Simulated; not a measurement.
AgI (zinc blende, space group No. 216), DFT-r²SCAN with PAW potentials, all energies at zero smearing, with the estimated change up to a 700 eV cutoff added, with one set of potentials and settings (totals compare only within such a set). Cell of 2 atoms (1 Ag, 1 I): -15132.739 eV.

| element | reference phase | E (eV/atom) |
|---|---|---|
| Ag | R-3m, 3 atoms in the cell | -7604.0048 |
| I | Cmce, 4 atoms in the cell | -7528.1173 |

Formation energy per atom, worked out: (-15132.739 − 1×(-7604.0048) − 1×(-7528.1173))/2 = -0.308 eV/atom (-30 kJ per mol of atoms), at 0 K, without zero-point energy or fitted corrections.

Space group F-43m (zinc blende). The cell was relaxed with r²SCAN under the symmetry of its start. No spin polarisation was allowed. The references are the lowest solids computed at this level, not always the standard phases. Scalar-relativistic: spin–orbit coupling is off unless named, which matters more the heavier the elements.

Potentials: the earlier of the program's two PAW sets.
